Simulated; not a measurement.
## Structures of Si2Sb: which is lowest?

Plane-wave DFT with scalar-relativistic PAW potentials, cutoff 420 eV, Γ-centred meshes chosen by cell and gap, Gaussian smearing with energies taken to zero width. Every cell was relaxed (cell and atoms) in a run of its own, within the symmetry of its start. Functional: PBEsol.

Relaxed structures (starts from databases or built by putting these elements on another compound's sites):
A. I4/mmm, 3 atoms in the computed cell, a = 3.342 Å, c = 10.152 Å; sites (symmetry × multiplicity) Si 4mm × 4, Sb 4/mmm × 2; start: built
B. P4/mmm, 3 atoms in the computed cell, a = 3.697 Å, c = 4.872 Å; sites (symmetry × multiplicity) Sb 4/mmm × 1, Si 4mm × 2; start: built
C. P6/mmm, 3 atoms in the computed cell, a = 4.219 Å, c = 3.720 Å; sites (symmetry × multiplicity) Sb 6/mmm × 1, Si -6m2 × 2; start: built

Problem. Rank them by energy. Could pressure change the order?

Solution.
```csv
structure,group,E − E(lowest) (meV/atom),V (Å³/atom),gap on mesh (eV)
A,I4/mmm,0.0,18.89,0.00
C,P6/mmm,45,19.12,0.00
B,P4/mmm,205,22.19,0.00
```

A is lowest, 45 meV/atom under C. The lowest is also the densest of these, so pressure wouldn't bring one of the others in at first order. Other structures may lie lower than all of these, and vibrations aren't counted.

Spin-orbit coupling is left out, which matters for the bands of heavy elements.

Cost: 3 timed runs behind this (PBEsol cell relaxation; inputs of 3 atoms) took 69 s to 2.6 min of wall time each, on one thread of various Arm Neoverse and Intel Xeon processors. Launch command: `dft run input.yaml --threads 1 --pin off --max-ram 2560MiB --backend cpu --events-out ev --progress --plain --runs-dir out`. The hosts were shared, and the program was a development build.
